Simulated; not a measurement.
**Data sheet: CoZrSe2 (DFT)**

CoZrSe₂:
```yaml
crystal:
  lattice:
    - [3.60736, 0.00000, 0.00000]
    - [-1.80368, 3.12407, 0.00000]
    - [0.00000, 0.00000, 6.01847]
  atoms:
    - { symbol: Se, position: [0.66667, 0.33333, 0.71149] }
    - { symbol: Zr, position: [0.00000, 0.00000, 0.00000] }
    - { symbol: Se, position: [0.33333, 0.66667, 0.28851] }
    - { symbol: Co, position: [0.00000, 0.00000, 0.50000] }
```
The run is spin-polarised; directions of the spins, atom by atom: 0 0 0 ↑.

Space group P-3m1 (No. 164); conventional cell a = b = 3.607 Å, c = 6.018 Å, α = β = 90.00°, γ = 120.00°.

Method: plane-wave PAW PBE+D3(BJ). Geometry: relaxed at this level of theory. Other levels are named where they apply.

**Cell and energy**

| Item | Result |
|---|---|
| Volume per atom | 16.96 Å³ |
| Density | 7.54 g/cm³ |
| Formation energy from the elements (no fitted shifts) | -0.86 eV/atom |

**Electronic structure**

| Item | Value |
|---|---|
| Electronic character | metallic (no gap) |
| Density of states at the Fermi level | 0.39 states/eV per atom (mean over ±0.08 eV) |

**Magnetism**

| Item | Result |
|---|---|
| Magnetic order | ferromagnetic |
| Net moment | 0.21 μB per atom |

**Charges**

| Property | Result |
|---|---|
| Bader charges | Se -0.92, Zr +1.50, Co +0.35 e |

A made-up cell: these elements were put on the sites of a structure type; neither database checked (COD, Materials Project) lists it. Whether it is the stable phase at ambient conditions was not checked. Symmetry was held in the PBE+D3(BJ) relaxation; whether a distortion lowers the energy is not shown. Spin order of the final state: ferromagnetic, chosen from 3 collinear starts compared on coarse meshes (ties went to the first, and starts can fall back to one state), not a proven ground state. No Hubbard U is applied. The compound may be a true metal, but semilocal functionals without U, or a wrong spin order, can also close a gap. The references are the lowest solids computed at this level, not always the standard phases. Scalar-relativistic: spin–orbit coupling is off unless named, which matters more the heavier the elements.

Potentials: the later of the program's two PAW sets.
